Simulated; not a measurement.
LiAsF6 (space group R-3)

```yaml
crystal:
  lattice:
    - [2.47187, 1.42713, 4.35750]
    - [-2.47187, 1.42713, 4.35750]
    - [0.00000, -2.85427, 4.35750]
  atoms:
    - { symbol: Li, position: [0.50000, 0.50000, 0.50000] }
    - { symbol: As, position: [0.00000, 0.00000, 0.00000] }
    - { symbol: F, position: [0.88428, 0.65767, 0.22765] }
    - { symbol: F, position: [0.11572, 0.34233, 0.77235] }
    - { symbol: F, position: [0.22765, 0.88428, 0.65767] }
    - { symbol: F, position: [0.77235, 0.11572, 0.34233] }
    - { symbol: F, position: [0.65767, 0.22765, 0.88428] }
    - { symbol: F, position: [0.34233, 0.77235, 0.11572] }
```

This relaxed cell (volume V₀) is scaled evenly in all directions, its shape held. The atoms relax within the cell's symmetry.

The numbers are results of r2SCAN (plane waves to 500 eV, PAW, scalar-relativistic), not measurements. k mesh 8×8×8 (Γ-centred), Fermi-Dirac smearing 0.05 eV. Compression counts positive. LiAsF6 was relaxed with its symmetry unable to fall. This structure of LiAsF6 comes from the Materials Project and wasn't matched to a measured cell, so whether it has been observed is unchecked.

At one point of the scan the stress tensor (GPa) is:

```
   2.02     0.00     0.00
   0.00     2.02     0.00
   0.00     0.00     3.42
```

Task: Which point is it?
(A) V/V₀ = 0.925
(B) V/V₀ = 0.900
(C) V/V₀ = 0.975
(D) V/V₀ = 0.950

Result: A, V/V₀ = 0.925

(Under strain, the slope of the energy per volume gives the stress and its curvature an elastic modulus.)
